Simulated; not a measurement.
# BaPtSb-type AcIrSi

The computed numbers are results of PBEsol, scalar-relativistic (no spin polarisation) in a plane-wave PAW code at 600 eV, 8×8×8 k-mesh, Gaussian smearing of 0.05 eV. The datasets are the program's generated set soft_2.

```
Ac Ir Si
1.0
     4.14494    0.00000    0.00000
    -2.07247    3.58962    0.00000
     0.00000    0.00000    4.59002
Ac Ir Si
1 1 1
Direct
  0.00000 0.00000 0.00000
  0.66667 0.33333 0.50000
  0.33333 0.66667 0.50000
```

The structure was built from a prototype; whether the compound forms in it isn't claimed.

The cell has space group P-6m2 (read at 0.01 Å). In it the stress is 0.03, 0.03, -0.02, 0.00, 0.00, 0.00 GPa and the largest force component 0.000 eV/Å. Each change below starts from this cell, without further relaxation. Stress is in GPa, positive in compression, in the order xx, yy, zz, yz, xz, xy; energies are counted from the cell above and are free energies with the smearing's entropy, which match forces and stress in a metal.

What happens when atom 3 (Si) is moved by 0.08 Å along y?

The energy changes by 36.0 meV per cell, and the force on it along the shift is -0.921 eV/Å (−F/u = 11.51 eV/Å²). Stress: -0.82, 1.62, 0.09, 0.00, 0.00, 0.00.
```tsv
atom	Fx (eV/Å)	Fy	Fz
Ac1	0.000	0.171	0.000
Ir2	0.000	0.749	0.000
Si3	0.000	-0.921	0.000
```
In a harmonic crystal the energy would rise by −½F·u = ½ × 11.51 × 0.08² eV = 36.8 meV, which matches.

What stress follows from an engineering strain of 2 % in zz, atoms carried along?

-1.36, -1.36, -2.84, 0.00, 0.00, 0.00 GPa; the energy changes by 12.5 meV per cell.
The change of the stress over the strain gives a clamped-atom stiffness of about 141 GPa for this component, a secant value that lies under the elastic constant in tension and over it in compression, by several per cent for each per cent of strain.
In a harmonic crystal the energy would rise by V(½Cε² − σ₀ε), with σ₀ the stress of the unstrained cell, = 12.2 meV, which matches.

No spin–orbit coupling, a notable omission for heavy elements.

Cost: 3 timed runs behind this (PBEsol single point; inputs of 3 atoms) took 11 to 31 s of wall time each, on 4 threads of Arm Neoverse V1. Launch command: `dft run input.yaml --threads 4 --pin off --max-ram 4096MiB --backend cpu --events-out ev --progress --plain --runs-dir out`. The hosts were shared with other jobs. The program was a development build.
